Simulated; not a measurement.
A bilayer cut from bulk SnS₂ (CdI2 type), in the bulk's stacking and in-plane cell, with 15 Å of vacuum. The upper layer (atoms 4 to 6) slides over the lower.

```
CELL_PARAMETERS angstrom
      3.62607     0.00000     0.00000
      1.81304     3.14027     0.00000
      0.00000     0.00000    23.52040
ATOMIC_POSITIONS crystal
  S  0.66667 0.66667 0.31866
  Sn 0.00000 0.00000 0.38146
  S  0.33333 0.33333 0.44422
  S  0.66667 0.66667 0.55578
  Sn 0.00000 0.00000 0.61854
  S  0.33333 0.33333 0.68134
```

In-plane vectors a = (3.626, 0.000) Å, b = (1.813, 3.140) Å, area 11.39 Å². The shift is s times the vector a (length 3.626 Å), so s = 1 restores the start. Atoms relax along the normal only. γ = [E(shift) − E(0)] / area.

Computed with PBEsol-D3(BJ) (plane waves to 420 eV, PAW, scalar-relativistic). k mesh 11×11×1 (Γ-centred), Fermi-Dirac smearing 0.05 eV. E is the zero-smearing estimate. SnS2 was relaxed with its symmetry unable to fall. γ is measured from zero shift.

| s | γ (mJ/m²) |
|---|---|
| 0.000 | 0 |
| 0.083 | 16 |
| 0.167 | 54 |
| 0.250 | 91 |
| 0.333 | 119 |
| 0.417 | 136 |
| 0.500 | withheld |
| 0.583 | 136 |
| 0.667 | 119 |
| 0.750 | 91 |
| 0.833 | 54 |
| 0.917 | 16 |

Fit a Fourier form (three harmonics of 1 − cos and sin) to the given rows and predict γ at s = 0.500.

Least squares on the 11 given rows: γ = (69.1)·[1 − cos(2πs)] + (10.1)·[1 − cos(4πs)] + (2.0)·[1 − cos(6πs)], in mJ/m²; root-mean-square residual 0.2 mJ/m². At 0.500 the fit gives 142 mJ/m²; the calculation gives 141 mJ/m², so the interpolation is off by 1 (+0.7 %). 

(The slope of γ gives the shear force per area between the displaced halves; near zero shift its curvature is an elastic stiffness.)
